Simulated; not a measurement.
SiCO4:
```cif
data_C2O8Si2
_chemical_formula_sum 'Si2 C2 O8'
_space_group_name_H-M_alt 'I-4'
_space_group_IT_number 82
_space_group_name_Hall 'I -4'
_cell_length_a 4.37758
_cell_length_b 4.37758
_cell_length_c 6.54916
_cell_angle_alpha 90.000
_cell_angle_beta 90.000
_cell_angle_gamma 90.000
loop_
_atom_site_label
_atom_site_type_symbol
_atom_site_symmetry_multiplicity
_atom_site_Wyckoff_symbol
_atom_site_fract_x
_atom_site_fract_y
_atom_site_fract_z
_atom_site_occupancy
Si1 Si 2 a 0.00000 0.00000 0.00000 1
C1 C 2 c 0.00000 0.50000 0.25000 1
O1 O 8 g 0.14535 0.28198 0.13162 1
```
(The calculation used a cell of 6 atoms; values per cell refer to that cell.)

Relaxed at zero pressure with DFT-PBEsol with PAW potentials.

Problem. The volume is lowered by 6 % and shape and atoms relax at that volume. What pressure results, and how do the axes share the change?

Solution. 4.3 GPa; a -2.8 %, b -2.8 %, c -0.6 %; the energy rises by 8 meV/atom.

Problem. The gap sampled on the k-mesh is 6.97 eV before. And after?

Solution. 7.20 eV.

Problem. Give the new structure.

Solution. 
Space group I-4 (No. 82); a = 4.257 Å, b = 4.257 Å, c = 6.509 Å, α = 90.00°, β = 90.00°, γ = 90.00°

| atom | site | symmetry | x | y | z |
|---|---|---|---|---|---|
| Si | 2a | -4.. | 0.0000 | 0.0000 | 0.0000 |
| C | 2c | -4.. | 0.0000 | 0.5000 | 0.2500 |
| O | 8g | 1 | 0.1601 | 0.2837 | 0.1316 |

The phase is kept; no other phase was compared at this pressure.

The start of the workflow was typed in or built on a structure type; neither database checked (COD, Materials Project) lists it. Whether it is the stable phase at ambient conditions was not checked. The PBEsol relaxation kept the symmetry of its start; of distortions, only those at the zone centre were tested.

Potentials: the earlier of the program's two PAW sets. The files were generated under PBE; for other functionals the program regenerates the frozen cores, and for LDA and PBEsol the local potential too.
